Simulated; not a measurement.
Computed with DFT PBEsol, scalar-relativistic, plane waves, PAW.

Cutoff 420 eV; k points 10×10×6 on the computed 6-atom cell (Γ-centred); Gaussian smearing, width 0.10 eV; no spin polarisation.

```yaml
crystal:
  lattice:
    - [2.36650, -3.40913, 0.00000]
    - [2.36650, 3.40913, 0.00000]
    - [0.00000, 0.00000, 6.58693]
  atoms:
    - { symbol: Rh, position: [0.33714, 0.66286, 0.86289] }
    - { symbol: Rh, position: [0.16286, 0.83714, 0.36289] }
    - { symbol: Rh, position: [0.83714, 0.16286, 0.63711] }
    - { symbol: Rh, position: [0.66286, 0.33714, 0.13711] }
    - { symbol: S, position: [0.00000, 0.00000, 0.00000] }
    - { symbol: S, position: [0.50000, 0.50000, 0.50000] }
```

Q: Is this geometry at equilibrium? Which atom feels the largest force?

A: It isn't. Atom 3 (Rh) feels (0.00, 0.62, -0.50) eV/Å, 0.795 eV/Å in size, and symmetry-related atoms feel the same size.

Q: Give all forces and the stress.

A:
```
atom Fx Fy Fz
 Rh1  0.000   0.616   0.503
 Rh2  0.000  -0.616   0.503
 Rh3  0.000   0.616  -0.503
 Rh4  0.000  -0.616  -0.503
  S5  0.000   0.000   0.000
  S6  0.000   0.000   0.000
```
Stress (GPa, compression positive):
```
-26.29   0.00   0.00
  0.00 -25.83   0.00
  0.00   0.00 -27.62
```

The PBEsol single point behind this (6 atoms in its input) took 18 s on one thread (processor not recorded). The program was a development build.
